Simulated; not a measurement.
Crystals of one structure type (wurtzite) and one family of elements, relaxed and computed with PBEsol (plane waves, PAW); HSE06 gaps on those cells.

```csv
crystal,gap (eV),HSE06 gap (eV)
GaAs,0.43,1.40
BP,0.83,1.65
BAs,1.02,?
AlAs,1.62,2.40
AlP,1.82,2.66
GaN,1.88,3.19
BN,4.96,6.52
```

Problem. Fit a straight line to E_g(HSE06) against E_g and predict the withheld value.

Solution. Least squares on the 6 shown rows: E_g(HSE06) = 1.158 × E_g + (0.743), with a scatter of 0.18. For BAs this gives 1.92. The run itself gave 1.76, within the scatter.

Not the usual ambient phase: GaAs, wurtzite; BP, wurtzite; BAs, wurtzite; AlAs, wurtzite; AlP, wurtzite; BN, wurtzite. All cells were relaxed under the symmetry of their starts (and spin orders); stability against distortions was not tested throughout. Scalar-relativistic: spin–orbit coupling is off unless named, which matters more the heavier the elements.

Potentials: the later of the program's two PAW sets.
